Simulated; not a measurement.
**SiTe3 and its competing phases**

Theory: DFT PBE, scalar-relativistic, plane waves, PAW. Settings: cutoff 420 eV, Γ-centred meshes spaced at most about 0.3 Å⁻¹, and about 0.25 Å⁻¹ or finer for metals (2π included), Gaussian smearing. No spin polarisation.

The zero of energy is the elements' standard structures at the same level; no fitted shifts are applied.

These are static total energies at zero pressure. These runs have no spin–orbit coupling, which can matter for Te. The reference form of Te is held partly by dispersion forces, which this level lacks.

The competitors are the elements and 2 reference phases of this chemical system (from databases or known types: SiTe, SiTe2), relaxed at the same level; other known phases may be missing.

The candidate was reached from: random cell.

```cif
data_structure
_symmetry_space_group_name_H-M 'Im-3m'
_symmetry_Int_Tables_number 229
_cell_length_a 6.1756
_cell_length_b 6.1756
_cell_length_c 6.1756
_cell_angle_alpha 90.000
_cell_angle_beta 90.000
_cell_angle_gamma 90.000
_cell_volume 235.52
loop_
_atom_site_label
_atom_site_type_symbol
_atom_site_symmetry_multiplicity
_atom_site_Wyckoff_symbol
_atom_site_fract_x
_atom_site_fract_y
_atom_site_fract_z
_atom_site_occupancy
Si1 Si 2 a 0.00000 0.00000 0.00000 1
Te1 Te 6 b 0.50000 0.00000 0.00000 1
```

Question: Where does it stand against these competitors?

Answer: Not stable. Its formation energy is 0.218 eV/atom. The lowest competing mixture at this composition is this:

| phase | space group | source | share of atoms | ΔE_f (eV/atom) |
| --- | --- | --- | --- | --- |
| Si | - | element | 0.2500 | -0.0007 |
| Te | - | element | 0.7500 | 0.000 |

The lowest database cell of Si (-0.0007) lies slightly below the reference, hence the non-zero entry.

The mixture lies at 0.000 eV/atom, and the candidate lies 0.22 eV/atom above it. The candidate matches no cell in the subsets of the Crystallography Open Database and the Materials Project at hand. A phase this far over the hull is unlikely to be made.
